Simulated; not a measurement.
RaSi₂ (space group P-3m1, from a cell of BaSi2)

The computed numbers are results of PBE, scalar-relativistic (no spin polarisation) in a plane-wave PAW code at 600 eV, 10×10×6 k-mesh, Gaussian smearing of 0.05 eV; PAW files: the program's generated set soft_2.

```
Ra Si
1.0
     4.10037    0.00000    0.00000
    -2.05019    3.55103    0.00000
     0.00000    0.00000    5.60782
Ra Si
1 2
Direct
  0.00000 0.00000 0.00000
  0.33333 0.66667 0.43556
  0.66667 0.33333 0.56444
```

The structure was built from a prototype; whether the compound forms in it isn't claimed.

The cell is relaxed to zero pressure at this level.

Path: Γ–M–K–Γ–A–L–H–A | L–M | H–K, with Γ = (0.000, 0.000, 0.000), M = (0.500, 0.000, 0.000), K = (0.333, 0.333, 0.000), A = (0.000, 0.000, 0.500), L = (0.500, 0.000, 0.500), H = (0.333, 0.333, 0.500) in reciprocal vectors of the calculation's cell.

Question: Is it a metal or an insulator, and if it has a gap, where are the band edges on this path?

Answer: A metal: bands cross the Fermi level.

Bands as a text map, energy in eV from the Fermi level (dashes), each leg drawn with the same width:
```
  4.71 |****        ***   ** **    **    *   * ** *  **  *         **   ***
  4.32 | ** *  **    ***   **           * *** *  * **     **     **  *** **
  3.93 | ***  *  *  *  **   *          * *   * *****        *  **  **** *  
  3.54 |**        ** *****   ***       *      **** *****     **          **
  3.14 | *** *    ***    ****  **     ***        *******      *    **   *  
  2.75 |  ***    *  **  * **    ******   *     *** *** ***   * *     ***   
  2.36 |  *  ****  *  **   *      *   *********     **    ****  ***   *****
  1.96 |****      *  * * ** ***    * ***   *****     **** *   *      *     
  1.57 |                *****  ***  *         * ****  ****     *   **      
  1.18 |    **  **  *    * *      *****      *         ***      *          
  0.79 |  *   **   *        *      * * ***  *           *        **        
  0.39 | * **     *            ****  *    **              ***              
  0.00 |*----**--*-----------**---***-*----------------*-*---**------------
 -0.39 |   *** ***       **      *     *              *        ****        
 -0.79 |      **  *        *    *       *           **          ***        
 -1.18 |  *        *    *   *  *         *      ****           *   **      
 -1.57 |**          *  *    **********    ******   *    **** **      **    
 -1.96 | ***         **    **        **     ***             *          ****
 -2.36 |  * **       * *   *           *  **        *  ** ** **            
 -2.75 |*  ** *******   ***  *          ***          **      ******        
 -3.14 | *   ****           * *       * *  ***       * *  ***   ***        
 -3.54 |  *      *       *     *       *      **    * *                    
 -3.93 |          **    *  *    *               ****               ***     
 -4.32 |            *  *         *                                    **   
 -4.71 |   *         **   *       ** ***               **               ***
 -5.11 |                            *                 *  *                 
 -5.50 |    *                           *                                  
 -5.89 |                 *               *           *                     
        Γ      M      K      Γ      A      L      H      AL       MH      K
```

Scalar-relativistic only: spin–orbit splittings of the heavy atoms' levels are missing.

Run time: the PBE single point behind this (3 atoms in its input) took 52 s of wall time on 2 threads (processor not recorded). Launch command: `dft run input.yaml --threads 2 --pin off --max-ram 3072MiB --backend cpu --events-out ev --progress --plain --runs-dir out`. The program was a development build.
